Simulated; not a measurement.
**Is this ZnSe3 stable against decomposition?**

The calculation used an electronic-structure code, DFT PBE, scalar-relativistic, plane waves, PAW. All cells share a 420 eV cutoff and Γ-centred k meshes spaced at most about 0.3 Å⁻¹ (about 0.25 or finer for metals, 2π included). No spin polarisation.

The zero of energy is the elements' standard structures at the same level; no fitted shifts are applied.

These are static total energies at zero pressure. The reference form of Se is held partly by dispersion forces, which this level lacks.

The competitors are the elements and 2 reference phases of this chemical system (from databases or known types: ZnSe, ZnSe2), relaxed at the same level; other known phases may be missing.

The candidate was reached from: random cell.

```
CELL_PARAMETERS angstrom
7.66896 0.00000 0.00000
-3.83448 6.64152 0.00000
0.00000 0.00000 4.11543
ATOMIC_POSITIONS crystal
Zn 0.33333 0.66667 0.75000
Zn 0.66667 0.33333 0.25000
Se 0.84832 0.69663 0.25000
Se 0.30337 0.15168 0.25000
Se 0.84832 0.15168 0.25000
Se 0.15168 0.30337 0.75000
Se 0.69663 0.84832 0.75000
Se 0.15168 0.84832 0.75000
```

Q: Where does it stand against these competitors?

A: Not stable. Its formation energy is 0.064 eV/atom. The lowest competing mixture at this composition is this:

```json
{"phase": "Se", "space group": "-", "source": "element", "share of atoms": "0.5000", "ΔE_f (eV/atom)": "0.000"}
{"phase": "ZnSe", "space group": "F-43m (No. 216)", "source": "Materials Project", "share of atoms": "0.5000", "ΔE_f (eV/atom)": "-0.713"}
```

The mixture lies at -0.356 eV/atom, and the candidate lies 0.42 eV/atom above it. The candidate matches no cell in the subsets of the Crystallography Open Database and the Materials Project at hand. The margin is far too high for a likely synthesis.
